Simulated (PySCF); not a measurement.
Data sheet of Br2In+ (SMILES [Br][In+][Br])

**Molecular properties.** Highest occupied level: -12.87 eV (PBE/def2-TZVPD, PySCF) [1]. Highest occupied level: -13.18 eV (r2SCAN/def2-TZVPD, PySCF) [1]. Highest occupied level: -16.43 eV (ωB97X/def2-TZVPD, PySCF) [1]. Mean static polarisability: 75.1 bohr³ (PBE/def2-TZVPD, PySCF) [1]. Mean static polarisability: 72.9 bohr³ (r2SCAN/def2-TZVPD, PySCF) [1]. Mean static polarisability: 71.8 bohr³ (ωB97X/def2-TZVPD, PySCF) [1]. Orbital gap: 2.90 eV (PBE/def2-TZVPD, PySCF) [1]. Orbital gap: 3.33 eV (r2SCAN/def2-TZVPD, PySCF) [1]. Orbital gap: 9.25 eV (ωB97X/def2-TZVPD, PySCF) [1].

[1] gas phase, geometry B3LYP-D3(BJ)/def2-SVP.

Read each number with its level of theory.
